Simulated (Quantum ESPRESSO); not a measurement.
pw.x input (Quantum ESPRESSO 7.5; PBE, PseudoDojo stringent norm-conserving files, scalar-relativistic):

```
&CONTROL
  calculation = 'scf'
  pseudo_dir = './pseudo'
  outdir = './out'
  tprnfor = .true.
  tstress = .true.
/
&SYSTEM
  ibrav = 0
  nat = 6
  ntyp = 3
  ecutwfc = 124.0
  ecutrho = 496.0
  occupations = 'smearing'
  smearing = 'fd'
  degauss = 0.002
  nbnd = 82
/
&ELECTRONS
  conv_thr = 6e-10
/
ATOMIC_SPECIES
Ge 72.6300 Ge.upf
Se 78.9710 Se.upf
Te 127.6000 Te.upf
CELL_PARAMETERS angstrom
  4.098382863898   0.000000000000   0.000000000000
 -2.049191431949   3.549303674570   0.000000000000
  0.000000000000   0.000000000000  10.056691688000
ATOMIC_POSITIONS crystal
Ge   0.000000000000   0.000000000000   0.500000000000
Ge   0.333333333333   0.666666666667   0.151829347100
Ge   0.666666666667   0.333333333333   0.848170652900
Se   0.000000000000   0.000000000000   0.000000000000
Te   0.333333333333   0.666666666667   0.674188049700
Te   0.666666666667   0.333333333333   0.325811950300
K_POINTS automatic
9 9 4 0 0 0
```

End of the output:

```

[...]
     the Fermi energy is    11.9730 ev
!    total energy              =   -3476.43856565 Ry
     estimated scf accuracy    <          2.8E-10 Ry
     smearing contrib. (-TS)   =      -0.00000488 Ry
     internal energy E=F+TS    =   -3476.43856077 Ry
     The total energy is F=E-TS. E is the sum of the following terms:
     one-electron contribution =   -2811.88375419 Ry
     hartree contribution      =    1342.33672762 Ry
     xc contribution           =    -367.46917151 Ry
     ewald contribution        =   -1639.42236269 Ry
     convergence has been achieved in  10 iterations
     Forces acting on atoms (cartesian axes, Ry/au):
     atom    1 type  1   force =    -0.00000000    0.00000000    0.00000000
     atom    2 type  1   force =     0.00000000    0.00000000    0.00060304
     atom    3 type  1   force =    -0.00000000    0.00000000   -0.00060304
     atom    4 type  2   force =    -0.00000000    0.00000000    0.00000000
     atom    5 type  3   force =     0.00000000    0.00000000   -0.00026608
     atom    6 type  3   force =    -0.00000000   -0.00000000    0.00026608
     Total force =     0.000932     Total SCF correction =     0.000146
     SCF correction compared to forces is large: reduce conv_thr to get better values
     Computing stress (Cartesian axis) and pressure
          total   stress  (Ry/bohr**3)                   (kbar)     P=       28.44
   0.00019963   0.00000000   0.00000000           29.37        0.00        0.00
   0.00000000   0.00019963   0.00000000            0.00       29.37        0.00
   0.00000000   0.00000000   0.00018077            0.00        0.00       26.59
```
In a gapped system the printed Fermi energy is only some level inside the gap.

Spin-orbit coupling is not included.

Geometry relaxed with PBEsol.
